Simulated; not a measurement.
According to DFT-PBEsol with PAW potentials, B4C in the monoclinic phase (Cm; Pearson symbol mS30) relaxes to a = 8.742 Å, b = 5.580 Å, c = 5.028 Å, β = 118.7°. Its formation energy from the elements is -0.10 eV/atom, with no fitted shifts.

The Kohn–Sham gap is 2.82 eV (indirect). The screened hybrid HSE06 puts the gap at 3.75 eV. The electron mass is 0.33, 1.7, 4.0 mₑ (principal values). The hole mass is 0.36, 0.64, 1.3 mₑ (principal values).

The bulk modulus is 243 GPa. The elastic constants imply a Debye temperature near 1490 K. Born charges are B -0.20 to +2.47, C -1.86 to -0.67 e. The phonon dispersion is stable (no imaginary branch). Without the LO–TO term the highest mode at Γ lies at 1591 cm⁻¹.

The workflow started from a Materials Project entry (that database holds measured and hypothetical structures alike); the Crystallography Open Database copy checked does not list it. Whether it is the stable phase at ambient conditions was not checked. The PBEsol relaxation kept the symmetry of its start. The references are the lowest solids computed at this level, not always the standard phases.

Potentials: the earlier of the program's two PAW sets. The files were generated under PBE; for other functionals the program regenerates the frozen cores, and for LDA and PBEsol the local potential too.
